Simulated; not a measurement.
SrO, P-3m1 layer, relaxed and computed with two functionals (plane waves, PAW).

```csv
functional,a (Å),thickness (Å),gap (eV),IP (eV)
PBE,4.171,2.59,1.99,3.30
r²SCAN+D4,…,…,…,…
```

**Question.** Fill in the missing entries.

**Answer.** 
- r²SCAN+D4, a (Å): 4.148
- r²SCAN+D4, thickness (Å): 2.58
- r²SCAN+D4, gap (eV): 2.44
- r²SCAN+D4, IP (eV): 3.42

All cells were relaxed under the symmetry of their starts (and spin orders); stability against distortions was not tested throughout. Spin–orbit coupling is left out wherever it is not named. Constructed layers (a layer type filled with these elements): SrO, P-3m1 layer; SrO, P-3m1 layer.

Potentials: the later of the program's two PAW sets.

The program is a plane-wave DFT code.
